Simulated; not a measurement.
Theory: DFT PBE, scalar-relativistic, plane waves, PAW. Settings: cutoff 420 eV, Γ-centred meshes spaced at most about 0.3 Å⁻¹, and about 0.25 Å⁻¹ or finer for metals (2π included), Gaussian smearing. No spin polarisation.

Energies over the elements count from the elements' standard structures at the same level, with no fitted energy shifts.

All energies are static (0 K, no zero-point motion).

The competitors are the elements and 5 reference phases of this chemical system (from databases or known types: Ge8Pd21, GePd, GePd2, GePd3, GePd5), relaxed at the same level; other known phases may be missing.

Question: Find a crystal containing Ge and Pd that lies within 0.1 eV/atom of the hull of database phases or under it, and is metallic.

Answer: GePd2, space group Fm-3m (No. 225), at -0.440 eV/atom against the elements, with no gap on its mesh. Ge is surrounded by 8 Pd at 2.54 Å; around Pd lie 4 Ge at 2.54 Å and 6 Pd at 2.94 Å.

```yaml
crystal:
  lattice:
    - [0.00000, 2.93727, 2.93727]
    - [2.93727, 0.00000, 2.93727]
    - [2.93727, 2.93727, 0.00000]
  atoms:
    - { symbol: Ge, position: [0.00000, 0.00000, 0.00000] }
    - { symbol: Pd, position: [0.25000, 0.25000, 0.25000] }
    - { symbol: Pd, position: [0.75000, 0.75000, 0.75000] }
```

The lowest competing phase:

```csv
phase,space group,source,share of atoms,ΔE_f (eV/atom)
GePd2,P-62m (No. 189),Materials Project,1.0000,-0.534
```

The candidate lies 94 meV/atom above it. The candidate matches no cell in the subsets of the Crystallography Open Database and the Materials Project at hand. It is metastable at best. Whether it is a true minimum wasn't tested by phonons. It has the fluorite type. The answer needn't be unique; the calculation gave this one.
